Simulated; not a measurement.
ZrO₂ in space group P4_2/nmc (No. 137; Zr on 2a, O on 4d) under volume change, plane-wave PAW PBE, shape and atoms relaxed at each volume.

```
V (Å³/atom)  E − E(relaxed) (meV/atom)  P (GPa)  gap on the k-mesh (eV)
-----------  -------------------------  -------  ----------------------
10.506                            57.1    19.52                    4.03
10.853                            23.6    11.69                    4.08
11.199                             5.5     5.26                    4.07
11.545                             0.0     0.01                    4.05
11.892                             4.7    -4.18                    4.03
12.238                            17.4    -7.47                    4.02
12.584                            36.4    -9.96                    4.03
```

Problem. What does a third-order Birch–Murnaghan fit give for V₀, B₀ and B′?

Solution. V₀ = 11.55 Å³/atom, B₀ = 154 GPa, B′ = 6.4.

This is a known high-temperature phase of the composition, computed here at zero temperature. Symmetry was held in the PBE relaxation; whether a distortion lowers the energy is not shown. The run is not spin-polarised. Spin–orbit coupling is left out wherever it is not named.

Potentials: the earlier of the program's two PAW sets.
